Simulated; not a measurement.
Input:

Input:
```yaml
crystal:
  lattice:
    - [0.0, 1.8123781162, 1.8123781162]
    - [1.8123781162, 0.0, 1.8123781162]
    - [1.8123781162, 1.8123781162, 0.0]
  atoms:
    - { symbol: N, position: [0.75, 0.75, 0.75] }
    - { symbol: B, position: [0.0, 0.0, 0.0] }
kpoints:
  mp_grid: { grid: [13, 13, 13] }
  band_path:
    path:
      - [[0.0, 0.0, 0.0], [0.5, 0.0, 0.5], [0.625, 0.25, 0.625]]  # Γ-X-U
      - [[0.375, 0.375, 0.75], [0.0, 0.0, 0.0], [0.5, 0.5, 0.5], [0.5, 0.25, 0.75], [0.5, 0.0, 0.5]]  # K-Γ-L-W-X
      - [VBM, CBM]
    npoints: 18
basis: { xc_grid: 2 }
hamiltonian:
  xc: pbe
  pseudopotentials: { kind: paw }
scf:
  n_extra_bands: 8
  convergence: { dr2_threshold: 0.0000000001 }
  occupations: { method: fixed }
checkpoint: { write: static.run }
output:
  forces: true
  stress: true
  eigenvalues: true
  cutoff_correction: 700 eV
  dos:
    e_range: [-15.0, 12.0]
    de: 0.05
    nscf_kmesh: { grid: [20, 20, 20] }
    projected: { site_lists: { cell: [B, N] } }
```

Output (shortened):

```
Pseudopotential: N, paw, valence charge 5
Pseudopotential: B, paw, valence charge 3
Functional definition: PBE
Crystal: 2 atoms, lattice volume = 11.906 Å³
Basis set: ecut = 420 eV, 259 PW (Γ), exchange–correlation on 36×36×36 points (8 copies of the dense FFT grid, shifted against one another)
Bands: 12, of which v1, the nominal top of the filled ones, is band 4 counted from 1 (3 counted from 0)
Symmetry: 24 space group operations
Space group: F-43m (ITA 216), of the structure as read, at distance tolerance 2.3e-5 Å
k-points: 84 of 2197 (time reversal used)
SCF iter   1: F=—  HF=-542.275853 eV  |F-HF|=—  |Δ(HF+E_count)|=         —  Δρ=1.61e-3  dr2=1.67e-4  ethr=1.77e-3  ⟨swp⟩=4.0  Hψ=4633  notcnv=0  defer=474
preconditioner: auto → none
SCF iter   2: F=—  HF=-542.275909 eV  |F-HF|=—  |Δ(HF+E_count)|=   5.63e-5  Δρ=8.34e-4  dr2=2.38e-5  ethr=2.09e-6  ⟨swp⟩=2.3  Hψ=2073  notcnv=0  defer=492
SCF iter   3: F=—  HF=-542.275951 eV  |F-HF|=—  |Δ(HF+E_count)|=   4.16e-5  Δρ=3.67e-4  dr2=5.65e-6  ethr=2.97e-7  ⟨swp⟩=2.0  Hψ=1025  notcnv=0  defer=371
SCF iter   4: F=—  HF=-542.275965 eV  |F-HF|=—  |Δ(HF+E_count)|=   1.42e-5  Δρ=2.30e-5  dr2=2.24e-8  ethr=7.06e-8  ⟨swp⟩=2.4  Hψ=1048  notcnv=0  defer=278
SCF iter   5: F=—  HF=-542.275966 eV  |F-HF|=—  |Δ(HF+E_count)|=   5.32e-7  Δρ=5.43e-6  dr2=9.54e-10  ethr=2.80e-10  ⟨swp⟩=2.3  Hψ=998  notcnv=0  defer=274
SCF iter   6: F=-542.275966 eV  HF=-542.275966 eV  |F-HF|=2.61e-12  |Δ(HF+E_count)|=   3.77e-9  Δρ=7.93e-7  dr2=4.79e-11  ethr=1.25e-12  ⟨swp⟩=9.2  Hψ=5040  notcnv=0
SCF 1 converged in 6 iterations: F = -542.275966 eV  dr2 = 4.79e-11
NSCF: frozen V_eff on 16 k-points
NSCF: frozen V_eff on 16 k-points
NSCF: frozen V_eff on 16 k-points
NSCF: frozen V_eff on 5 k-points
NSCF: frozen V_eff on 5 k-points
NSCF: frozen V_eff on 11 k-points
NSCF: frozen V_eff on 9 k-points
NSCF: frozen V_eff on 5 k-points
NSCF: frozen V_eff on 11 k-points
NSCF: frozen V_eff on 7 k-points
NSCF: frozen V_eff on 6 k-points
NSCF: frozen V_eff on 4 k-points
NSCF: frozen V_eff on 6 k-points
NSCF: frozen V_eff on 4 k-points
NSCF: frozen V_eff on 6 k-points
NSCF: frozen V_eff on 4 k-points
NSCF: frozen V_eff on 4 k-points
NSCF: frozen V_eff on 2 k-points
NSCF: frozen V_eff on 129 k-points
NSCF: frozen V_eff on 256 k-points
SCF converged after 6 iterations
Free energy (F): -542.275966 eV
Harris-Foulkes:  -542.275966 eV  (|F-HF|=2.61e-12)
Internal energy: -542.275966 eV  (E = F + TS)
E sigma→0 (E₀):  -542.275966 eV
Estimated correction to a cutoff of 700 eV: -0.007400 eV
Fermi energy:    11.049954 eV
--- Per-component energies (eV) ---
  E_band       = 25.729571
  E_kinetic    = 185.137522
  E_local      = -176.095951  (includes V_loc(G=0)·N_el)
  E_nonlocal   = 56.517785
  E_hartree    = 49.318326
  E_xc         = -93.328670
  E_vxc        = -116.075498  (∫ρ·V_xc dr)
  E_paw        = -206.405043  (= ΣΔE_a)
  E_vpaw       = -22.391044  (= ΣTr[D̂ρ^β])
  E_aug_tail   = 0.000103  (compensation charges beyond the density's cutoff)
  E_ewald      = -357.420037
  E_smearing   =  0.000000  (= −TS)
  E_closure    = 0.000000  (closes the sum)
  Σ components = -542.275966   (vs F -542.275966, Δ=0.00e0)
  [band-id]    e_kinetic+e_local+e_nonlocal+2·e_hartree+e_vxc+e_vpaw+e_augmentation_tail = 25.729568   (vs E_band 25.729571, Δ=-2.14e-6)
--- Forces (eV/Å), atoms counted from 1 ---
  atom   1  N      0.00000000     0.00000000     0.00000000
  atom   2  B      0.00000000     0.00000000     0.00000000
  max |Σ_I F_I| component: 4.63e-16 eV/Å
--- Stress (GPa, compression-positive) ---
       -0.015431       0.000000       0.000000
        0.000000      -0.015431       0.000000
        0.000000       0.000000      -0.015431
  P = ⅓ Tr σ = -0.0154 GPa (-0.154 kbar)
--- Band table (eV; the first three rows and the last of 84) ---
  k-point 0: bands = ["-9.0902", "11.0500", "11.0500", "11.0500", "19.8421", "19.8421", "19.8421", "21.2409", "35.5896", "38.6993", "38.6993", "39.2737"]
  k-point 1: bands = ["-8.9470", "10.2686", "10.8967", "10.8967", "20.0124", "20.0753", "20.0753", "21.7348", "35.4368", "36.6613", "36.6613", "39.0097"]
  k-point 2: bands = ["-8.5219", "8.4166", "10.5117", "10.5117", "20.2791", "20.6386", "20.6386", "22.9384", "34.9860", "35.1303", "35.1303", "38.7426"]
  k-point 83: bands = ["-3.3391", "3.2671", "4.1581", "5.0563", "20.4917", "23.9790", "25.0849", "26.4920", "30.0481", "36.4919", "40.2080", "44.3207"]
```

Cost: around 4 core-seconds (rough) on shared cores.

Symmetry was held in the PBE relaxation.

Potentials: the later of the program's two PAW sets.

The program is a plane-wave DFT code.
